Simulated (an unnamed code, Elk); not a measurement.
# Core-level binding energy of Au in ZnAu

```
CELL_PARAMETERS angstrom
-3.14700 3.14700 3.14700
3.14700 -3.14700 3.14700
3.14700 3.14700 -3.14700
ATOMIC_POSITIONS crystal
Zn 0.50000 0.00000 0.00000
Zn 0.00000 0.50000 0.00000
Zn 0.00000 0.00000 0.50000
Zn 0.50000 0.50000 0.50000
Au 0.00000 0.00000 0.00000
Au 0.50000 0.50000 0.00000
Au 0.50000 0.00000 0.50000
Au 0.00000 0.50000 0.50000
```

The cell is entry 1510322 of the Crystallography Open Database, unrelaxed.

Computed with Elk 11.2.3 (with local patches); functional LDA, scalar-relativistic. Settings: a Γ-centred 6×6×6 k mesh, Fermi–Dirac smearing of 0.082 eV, R·Kmax = 7, lmax = 8, sphere radii Zn 2.25, Au 2.63 bohr, no spin polarisation. Methods: all-electron APW+lo with Dirac cores.

Spin–orbit coupling is left out of the bands (the Dirac cores keep it), which matters for the heavy atoms. Elk's basis wasn't converged run by run.

Part or all of an electron is taken from a core state of atom 5 (Au) and put into the lowest empty bands, so the cell stays neutral. The hole repeats at 5.5 Å and is shared by both spins, which makes its energy higher than that of a spin-polarised hole, most of all for deep s shells.

PAW puts the pressure of this cell at -6.92 GPa.

```tsv
hole	ground-state level below the Fermi level (eV)	ΔE per electron (eV)	level below the new Fermi level (eV)	valence charge drawn into the sphere (e)
0.50 in 4d5/2	316.05	319.68	323.56	0.429
0.75 in 4d5/2	316.05	321.59	327.49	0.631
1.00 in 4d5/2	316.05	323.54	331.57	0.826
1.00 in 4d3/2	334.17	341.90	?	?
```

Task: What belongs in the row "1.00 in 4d3/2", column "level below the new Fermi level (eV)"?

Result: 350.16.

Task: Fill in "valence charge drawn into the sphere (e)" for the row "1.00 in 4d3/2".

Result: 0.827.

Task: Which two entries should agree by Slater's transition-state argument, and do they?

Result: The level at half a hole and the energy of the whole hole: 323.56 against 323.54 eV, a difference of 0.01 eV. The whole hole costs 7.5 eV more than the depth of the ground-state level.

Task: What spin–orbit splitting do the two whole holes give?

Result: 18.35 eV, against 18.12 eV between the ground-state levels.

Task: What does the unnamed code give on PAW files with a hole dataset, in the same cell and mesh (cutoff 420 eV, files made under PBE, valence with spin)?

Result: 4d 330.18 eV. For p, d and f shells these are weighted means of the spin–orbit lines, which lie above the line of higher j. The two programs treat the hole's spin and the core's relativity in different ways, so their absolute values needn't agree.

Task: Replace the atom by Hg (the equivalent core). How alike is the screening?

Result: The sphere gains 0.867 e over the ground state, against 0.826 e of valence charge with the whole hole.

The f density of states in the atom's sphere (states/eV, from each run's Fermi level), which dipole absorption from the hole's shell reaches:

| E (eV) | ground state | whole hole | Z+1 |
| --- | --- | --- | --- |
| -1.0 | 0.002 | 0.003 | 0.002 |
| -0.5 | 0.003 | 0.003 | 0.003 |
| 0.0 | 0.004 | 0.003 | 0.003 |
| 0.5 | 0.004 | 0.005 | 0.004 |
| 1.0 | 0.007 | 0.009 | 0.007 |
| 1.5 | 0.009 | 0.007 | 0.005 |
| 2.0 | 0.007 | 0.013 | 0.011 |
| 2.5 | 0.015 | 0.016 | 0.014 |
| 3.0 | 0.013 | 0.011 | 0.009 |
| 3.5 | 0.011 | 0.015 | 0.012 |
| 4.0 | 0.015 | 0.018 | 0.014 |
| 4.5 | 0.017 | 0.019 | 0.015 |
| 5.0 | 0.018 | 0.021 | 0.016 |
| 5.5 | 0.020 | 0.022 | 0.017 |
| 6.0 | 0.021 | 0.023 | 0.017 |
| 6.5 | 0.023 | 0.027 | 0.020 |
| 7.0 | 0.023 | 0.033 | 0.023 |
| 7.5 | 0.025 | 0.033 | 0.023 |
| 8.0 | 0.030 | 0.044 | 0.029 |
| 8.5 | 0.040 | 0.044 | 0.030 |
| 9.0 | 0.037 | 0.036 | 0.025 |
| 9.5 | 0.035 | 0.038 | 0.025 |

Wall times with 8 atoms in the input: unnamed code, 26 s, on 2 threads of Arm Neoverse V1. The hosts were shared with other jobs. The unnamed code was a development build.
